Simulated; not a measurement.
**rocksalt-structured AcTe**

Method: PBE, scalar-relativistic; no spin polarisation; PAW, 600 eV, Γ-centred 10×10×10 mesh, 0.05 eV Gaussian smearing. The datasets are the program's generated set soft_2.

```
Ac Te
1.0
     0.00000    3.34677    3.34677
     3.34677    0.00000    3.34677
     3.34677    3.34677    0.00000
Ac Te
1 1
Direct
  0.50000 0.50000 0.50000
  0.00000 0.00000 0.00000
```

The structure was built from a prototype; whether the compound forms in it isn't claimed.

The cell has space group Fm-3m (read at 0.01 Å). In it the stress is 0.01, 0.01, 0.01, 0.00, 0.00, 0.00 GPa and the largest force component 0.000 eV/Å. Each change below starts from this cell, without further relaxation. Stress is in GPa, positive in compression, in the order xx, yy, zz, yz, xz, xy; energies are counted from the cell above and are free energies with the smearing's entropy, which match forces and stress in a metal.

Question: What happens when atom 1 (Ac) is moved by 0.05 Å along y?

Answer: The energy changes by 6.2 meV per cell, and the force on it along the shift is -0.250 eV/Å (−F/u = 5.00 eV/Å²). Stress: 0.01, 0.14, 0.01, 0.00, 0.00, 0.00.
```
atom  Fx (eV/Å)      Fy     Fz
 Ac1      0.000  -0.250  0.000
 Te2      0.000   0.250  0.000
```
In a harmonic crystal the energy would rise by −½F·u = ½ × 5.00 × 0.05² eV = 6.2 meV, which matches.

Question: What happens when atom 2 (Te) is moved by 0.02 Å along x?

Answer: The energy changes by 1.0 meV per cell, and the force on it along the shift is -0.100 eV/Å (−F/u = 4.99 eV/Å²). Stress: 0.03, 0.01, 0.01, 0.00, 0.00, 0.00.
```
atom  Fx (eV/Å)     Fy     Fz
 Ac1      0.100  0.000  0.000
 Te2     -0.100  0.000  0.000
```

Question: What stress follows from an engineering strain of 1 % in xx, atoms carried along?

Answer: -1.20, -0.13, -0.13, 0.00, 0.00, 0.00 GPa; the energy changes by 2.8 meV per cell.
The change of the stress over the strain gives a clamped-atom stiffness of about 121 GPa for this component, a secant value that lies under the elastic constant in tension and over it in compression, by several per cent for each per cent of strain.
In a harmonic crystal the energy would rise by V(½Cε² − σ₀ε), with σ₀ the stress of the unstrained cell, = 2.8 meV, which matches.

Question: What stress follows from an engineering strain of -1 % in xx, atoms carried along?

Answer: 1.40, 0.15, 0.15, 0.00, 0.00, 0.00 GPa; the energy changes by 3.2 meV per cell.
The change of the stress over the strain gives a clamped-atom stiffness of about 139 GPa for this component, a secant value that lies under the elastic constant in tension and over it in compression, by several per cent for each per cent of strain.
In a harmonic crystal the energy would rise by V(½Cε² − σ₀ε), with σ₀ the stress of the unstrained cell, = 3.3 meV, which matches.

Question: All atoms and the cell are disturbed at random:
```xyz
2
Lattice="-0.0414 3.3509 3.4133 3.3593 -0.0490 3.4209 3.2978 3.2970 0.0125" Properties=species:S:1:pos:R:3 pbc="T T T"
Ac    3.3568    3.3895    3.3900
Te   -0.0489   -0.0901    0.0334
```
Give the energy change, the stress and the forces.

Answer: 123.4 meV per cell; stress 0.15, 1.38, -2.04, 0.14, 0.05, -0.15 GPa.
```tsv
atom	Fx (eV/Å)	Fy	Fz
Ac1	-0.456	-0.911	0.247
Te2	0.456	0.911	-0.247
```

Question: All atoms and the cell are disturbed at random:
```
CELL_PARAMETERS angstrom
-0.03561 3.29942 3.30130
3.28370 -0.04175 3.30744
3.29922 3.32107 -0.05727
ATOMIC_POSITIONS crystal
Ac 0.50076 0.51629 0.51422
Te 0.99924 0.98371 0.98578
```
Give the energy change, the stress and the forces.

Answer: 177.1 meV per cell; stress 4.09, 1.30, 1.42, -0.10, -0.37, -0.32 GPa.
| atom | Fx (eV/Å) | Fy | Fz |
| --- | --- | --- | --- |
| Ac1 | -1.164 | -0.481 | -0.539 |
| Te2 | 1.164 | 0.481 | 0.539 |

Scalar-relativistic only: spin–orbit splittings of the heavy atoms' levels are missing. The cell is a metal with an odd number of electrons, and spin polarisation wasn't tried.

Time and hardware: 7 timed runs behind this (PBE single point; inputs of 2 atoms) needed 9.7 to 78 s of wall time each (median 17 s), on 2 threads (processor not recorded). The program was a development build.
